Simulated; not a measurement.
Nb₂InC:
```yaml
crystal:
  lattice:
    - [3.17926, 0.00000, 0.00000]
    - [-1.58963, 2.75332, 0.00000]
    - [0.00000, 0.00000, 14.45440]
  atoms:
    - { symbol: Nb, position: [0.66667, 0.33333, 0.91741] }
    - { symbol: Nb, position: [0.33333, 0.66667, 0.08259] }
    - { symbol: Nb, position: [0.33333, 0.66667, 0.41741] }
    - { symbol: Nb, position: [0.66667, 0.33333, 0.58259] }
    - { symbol: In, position: [0.66667, 0.33333, 0.25000] }
    - { symbol: In, position: [0.33333, 0.66667, 0.75000] }
    - { symbol: C, position: [0.00000, 0.00000, 0.00000] }
    - { symbol: C, position: [0.00000, 0.00000, 0.50000] }
```

Relaxed with r²SCAN. Special points in fractions of this cell's reciprocal vectors: Γ (0.000, 0.000, 0.000); M (0.500, 0.000, 0.000); K (0.333, 0.333, 0.000); A (0.000, 0.000, 0.500); L (0.500, 0.000, 0.500); H (0.333, 0.333, 0.500).

Task: List the band energies nearest the Fermi level at these points for the unnamed program at the r²SCAN level (PAW).

Result: In eV from the Fermi level; about four levels below and three above (degenerate sets whole), none deeper than 8.9 eV; points with the same levels are listed once.

```tsv
k	below	above
Γ	-0.56 -0.56 -0.56 -0.56	0.88 0.88 0.99 0.99
M	-3.19 -3.15 -1.80 -1.78	1.26 1.49 1.77
K	-1.70 -1.70 -1.49 -0.01	0.54 0.54 1.39 1.39
A	-0.56 -0.56 -0.56 -0.56	0.94 0.94 0.94 0.94
L	-3.18 -3.18 -1.79 -1.79	1.55 1.55 1.71 1.71
H	-1.59 -1.59 -0.77 -0.77	0.42 0.42 1.89 1.89
```

Space group P6_3/mmc. The workflow started from a Materials Project entry (that database holds measured and hypothetical structures alike); the Crystallography Open Database copy checked does not list it. Its standing as an ambient phase is unchecked. The r²SCAN relaxation kept the symmetry of its start; its stability against distortions is not shown here. No spin polarisation was allowed. Spin–orbit coupling is left out wherever it is not named.

Potentials: the later of the program's two PAW sets.
